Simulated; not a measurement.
V2CF2:
```
CELL_PARAMETERS angstrom
      2.98622     0.00000     0.00000
     -1.49311     2.58614     0.00000
      0.00000     0.00000    35.00000
ATOMIC_POSITIONS crystal
  F  0.33333 0.66667 0.43429
  V  0.66667 0.33333 0.47088
  C  0.00000 0.00000 0.50000
  V  0.33333 0.66667 0.52912
  F  0.66667 0.33333 0.56571
```
The layer is periodic in x and y and isolated along z.

Relaxed with PBE.

### Question
All from PBE (plane waves, PAW), unless another level is named. Give the electronic character.

### Answer
metallic.

### Question
Predict the work function.

### Answer
5.34 eV.

Space group P-3m1 (M2XT2 MXene (fcc sites)-type). The layer was typed in or built on a layer type; whether it exists free-standing was not checked. The cell was relaxed with PBE under the symmetry of its start; its stability against distortions is not shown here. The workflow began spin-polarised and lost its moments. No Hubbard U is applied. The compound may be a true metal, but semilocal functionals without U, or a wrong spin order, can also close a gap.

Potentials: the later of the program's two PAW sets.
